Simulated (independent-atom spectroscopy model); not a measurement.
Angle-resolved photoemission from 0.86 nm SrTiO₃ on Si

Simulated: angle-resolved photoelectron peak ratio of a uniform film on a substrate, with effective attenuation lengths from TPP-2M inelastic mean free paths (nominal band gaps) corrected for elastic scattering by the single-scattering albedo, Dirac-Hartree-Slater cross sections, magic-angle geometry in the dipole approximation. Angles are from the surface normal. Film SrTiO₃ (4.57 g/cm³) on Si (2.33 g/cm³), photon energy 5414.7 eV, peaks Ti 1s (film) and Si 1s (substrate).

Attenuation lengths: 0.900 nm for the film peak in the film, 5.21 nm for the substrate peak in the film and 6.42 nm in the substrate.

The ratio is R = R∞·[1 − exp(−d/(L_f cos θ))]/exp(−d/(L_s cos θ)), with L_f and L_s the first two lengths and R∞ = 0.1989 the ratio of the bulk signals, which holds the third.

```csv
emission angle (°),film/substrate ratio
0,0.144
10,0.146
20,0.151
30,0.161
40,0.176
45,0.186
50,0.199
55,0.215
```
